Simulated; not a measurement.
**HfTl₂PbS₄: field gradients at two levels of theory**

Cell: a measured structure from the Crystallography Open Database (COD), its atoms then relaxed with PBE in this cell.

```
Hf Tl Pb S
1.0
     7.73475   -4.11275    0.00000
     7.73475    4.11275    0.00000
    -2.21398    0.00000    6.33454
Hf Tl Pb S
2 4 2 8
Direct
  0.87881 0.12119 0.25000
  0.12119 0.87881 0.75000
  0.87504 0.62311 0.23088
  0.37689 0.12496 0.26912
  0.12496 0.37689 0.76912
  0.62311 0.87504 0.73088
  0.37690 0.62310 0.25000
  0.62310 0.37690 0.75000
  0.99442 0.19832 0.00351
  0.80168 0.00558 0.49649
  0.00558 0.80168 0.99649
  0.19832 0.99442 0.50351
  0.76969 0.44422 0.46348
  0.55578 0.23031 0.03652
  0.23031 0.55578 0.53652
  0.44422 0.76969 0.96348
```

Atom numbers follow the list; atoms alike are taken as one site, whose name carries the number of the first.

First run. Method: Kohn–Sham DFT, PBE, plane waves and PAW, scalar-relativistic, 420 eV cutoff, Γ-centred 4×4×5 k-points, Fermi–Dirac smearing 0.02 eV.

| site | atom | V_zz (10²¹ V/m²) | η |
| --- | --- | --- | --- |
| Hf | 1 | 1.81 | 0.32 |
| Tl | 3 | -7.04 | 0.96 |
| Pb | 7 | 5.09 | 0.32 |
| S9 | 9 | 3.22 | 0.27 |
| S13 | 13 | -3.27 | 0.61 |

Second run. The same atoms and settings, except that the functional is r2SCAN and the cutoff is 500 eV.

(1) What does the second run give?

Answers

(1) 

| site | atom | V_zz | η | change of V_zz |
| --- | --- | --- | --- | --- |
| Hf | 1 | 1.74 | 0.31 | -0.07 |
| Tl | 3 | 7.04 | 0.99 | – |
| Pb | 7 | 4.85 | 0.35 | -0.24 |
| S9 | 9 | 2.90 | 0.19 | -0.32 |
| S13 | 13 | -2.91 | 0.66 | +0.36 |

The largest change of V_zz along a kept axis is on S13, from -3.27 to -2.91. In per cent, |V_zz| changes by -4 on Hf, -5 on Pb, -11 to -10 on S (all sites that start above 0.5, bar those whose gradient vanishes or changes sign or whose main axis turns by over 40°). On Tl the largest principal value lies along another axis in the second run, so the two V_zz can't be compared directly.

Spin–orbit coupling is left out, which by the program's warning shifts gradients at and beside heavy atoms such as Pb and Tl by some per cent, and by up to a factor of two.

Cost: of two timed runs behind this (inputs of 16 atoms), the shorter took 6.6 min of wall time and the longer 7.4 min, on one thread of Arm Neoverse N1. Launch command: `dft run input.yaml --threads 1 --pin off --max-ram 3072MiB --backend cpu --events-out ev --progress --plain --runs-dir out`. The hosts were shared, so the times are rough. The program was a development build.
